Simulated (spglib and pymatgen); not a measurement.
Space group I4/mmm (No. 139); a = b = 4.1076 Å, c = 13.6220 Å, α = β = γ = 90.00°

| atom | site | symmetry | x | y | z |
|---|---|---|---|---|---|
| Ba | 2a | 4/mmm | 0.0000 | 0.0000 | 0.0000 |
| Zn | 4d | -4m2 | 0.0000 | 0.5000 | 0.2500 |
| As | 4e | 4mm | 0.0000 | 0.0000 | 0.3614 |

Q: Do the factor-group analysis of the Γ-point phonons.

A: Point group 4/mmm, 5 atoms in the primitive cell, 15 modes. Γ = A1g + B1g + 2Eg + 3A2u + 3Eu. Acoustic: A2u + Eu. IR active: 2A2u + 2Eu. Raman active: A1g + B1g + 2Eg. Silent: none. (Labels as in phonopy's character tables, standard setting.)

Structure: Materials Project mp-570198, relaxed with DFT. (spglib and pymatgen; tolerance 0.01 Å.)
